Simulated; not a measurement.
ThRh₂, relaxed from a MoPt2-type start to space group I4/mmm (read at 0.02 Å)

Level of theory: DFT, LDA, scalar-relativistic, no spin polarisation; plane waves to 420 eV with PAW datasets, Γ-centred 12×12×12 mesh, 0.05 eV Gaussian smearing. The datasets are the program's generated set soft_2.

```cif
data_structure
_symmetry_space_group_name_H-M 'I4/mmm'
_symmetry_Int_Tables_number 139
_cell_length_a 3.6228
_cell_length_b 3.6228
_cell_length_c 8.2448
_cell_angle_alpha 90.000
_cell_angle_beta 90.000
_cell_angle_gamma 90.000
_cell_volume 108.21
loop_
_atom_site_label
_atom_site_type_symbol
_atom_site_symmetry_multiplicity
_atom_site_Wyckoff_symbol
_atom_site_fract_x
_atom_site_fract_y
_atom_site_fract_z
_atom_site_occupancy
Th1 Th 2 a 0.00000 0.00000 0.00000 1
Rh1 Rh 4 e 0.50000 0.50000 0.17192 1
```

The start was a prototype's sites filled with these elements. The Crystallography Open Database lists the compound in space group P63/mmc, so this is a trial structure.

Which orbitals carry the states at the Fermi level, and how many states are there?

Within 0.1 eV of it: Rh 4d 43 %, Th 6d 33 % (shares among the projected shells; no valence p shell of Rh is among them; no valence p shell of Th is among them). The Fermi level sits on a steep edge: the density of states is 1.8, 1.2 and 1.0 states/eV per cell at −0.1, 0 and +0.1 eV.

Density of states (tetrahedra, averaged over 0.3 eV; states/eV per cell of 3 atoms; energy in eV from the Fermi level; projections on Löwdin-orthogonalised atomic orbitals, summed over sites):

```
    E  total  Rh 4d  Th 6d  Th 5f  Rh 5s  Th 7s
-6.40   0.00   0.00   0.00   0.00   0.00   0.00
-6.10   0.04   0.00   0.00   0.00   0.01   0.02
-5.80   0.09   0.00   0.00   0.00   0.03   0.04
-5.50   0.14   0.00   0.00   0.00   0.05   0.06
-5.20   0.24   0.04   0.02   0.00   0.07   0.08
-4.90   1.74   0.87   0.50   0.01   0.19   0.11
-4.60   3.97   2.09   1.12   0.04   0.44   0.17
-4.30   3.64   2.34   0.74   0.10   0.22   0.14
-4.00   6.76   4.79   1.03   0.20   0.30   0.26
-3.70   5.34   3.91   0.77   0.19   0.17   0.15
-3.40   5.58   4.25   0.79   0.15   0.13   0.13
-3.10   5.80   4.53   0.65   0.18   0.14   0.14
-2.80   3.95   3.12   0.42   0.11   0.09   0.08
-2.50   2.11   1.62   0.28   0.06   0.03   0.05
-2.20   4.83   3.79   0.51   0.18   0.08   0.15
-1.90   6.72   5.48   0.50   0.30   0.10   0.19
-1.60   6.17   5.14   0.35   0.38   0.08   0.11
-1.30   5.32   4.54   0.21   0.35   0.06   0.07
-1.00   4.24   3.76   0.15   0.17   0.05   0.06
-0.70   2.38   1.99   0.18   0.10   0.04   0.03
-0.40   2.67   1.84   0.36   0.12   0.15   0.10
-0.10   1.82   0.86   0.47   0.09   0.17   0.12
 0.20   1.35   0.52   0.54   0.04   0.10   0.05
 0.50   2.10   0.68   0.78   0.16   0.32   0.02
 0.80   2.59   0.74   0.78   0.28   0.55   0.03
 1.10   1.55   0.42   0.53   0.18   0.26   0.03
 1.40   1.32   0.30   0.50   0.26   0.13   0.04
 1.70   1.65   0.29   0.54   0.50   0.14   0.05
 2.00   3.20   0.50   1.01   1.22   0.21   0.07
 2.30   4.86   0.85   1.80   1.82   0.12   0.05
```

Spin–orbit coupling, which matters for such heavy elements, is left out.

Run time: the LDA single point behind this (3 atoms in its input) took 20 s (wall time) on 4 threads (processor not recorded). The program was a development build.
